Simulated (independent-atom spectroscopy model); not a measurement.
## X-ray reflectivity of BaTiO₃ / WO₃ / Si

Simulated: specular X-ray reflectivity by Parratt recursion with Névot-Croce roughness and Henke factors; no beam divergence or background; θ is the grazing angle of incidence, not 2θ. Photon energy 8047.8 eV; layers from the top.

| layer | density (g/cm³) | thickness (nm) | roughness of its top (nm) |
| --- | --- | --- | --- |
| BaTiO₃ | 5.69 | 3.27 | 0.68 |
| WO₃ | 6.86 | 8.41 | 0.33 |
| Si | 2.33 | substrate | 0.41 |

(θ (°), log₁₀ R): (0.100, -0.03), (0.150, -0.04), (0.200, -0.07), (0.250, -0.13), (0.300, -0.23), (0.350, -0.43), (0.400, -0.80), (0.450, -1.47), (0.500, -2.80), (0.550, -2.38), (0.600, -2.05), (0.650, -2.08), (0.700, -2.32), (0.750, -2.81), (0.800, -3.91), (0.850, -3.68), (0.900, -3.09), (0.950, -2.93), (1.000, -2.97), (1.050, -3.18), (1.100, -3.60), (1.150, -4.48), (1.200, -4.63), (1.250, -3.93), (1.300, -3.70), (1.350, -3.68), (1.400, -3.81), (1.450, -4.10), (1.500, -4.64), (1.550, -6.06), (1.600, -5.22), (1.650, -4.70), (1.700, -4.56), (1.750, -4.59), (1.800, -4.78), (1.850, -5.11), (1.900, -5.49), (1.950, -5.52), (2.000, -5.33), (2.050, -5.24), (2.100, -5.30), (2.150, -5.49), (2.200, -5.83), (2.250, -6.16), (2.300, -6.03), (2.350, -5.78), (2.400, -5.65), (2.450, -5.65), (2.500, -5.76), (2.550, -5.99)

The reflectivity stays below one half from 0.35° on. Away from its ends the grid shows 6 minima deeper than 0.02 in log₁₀ R, and log₁₀ R is -6.0 at 2.55°.
